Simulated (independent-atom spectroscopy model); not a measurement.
# Ion backscattering of RbTi₆Se₈

Material: RbTi₆Se₈, density 5.321 g/cm³ (from a DFT-relaxed cell). Calculated for a thin film: kinematic factor at the mean atomic weight, Rutherford cross section in the laboratory frame with L'Ecuyer screening, area = atoms × cross section. Energy loss, isotope splitting and nuclear resonances are left out, resolution is ideal, and atoms about as light as the ion give no peak.

Conditions: 1 MeV ⁴He ions, scattering angle 170°.

```
energy (keV)  assignment  relative intensity  kinematic factor  cross section (b/sr)
         717          Ti                31.3            0.7170                  2.50
         818          Se               100.0            0.8176                  5.99
         830          Rb                14.8            0.8302                  7.08
```
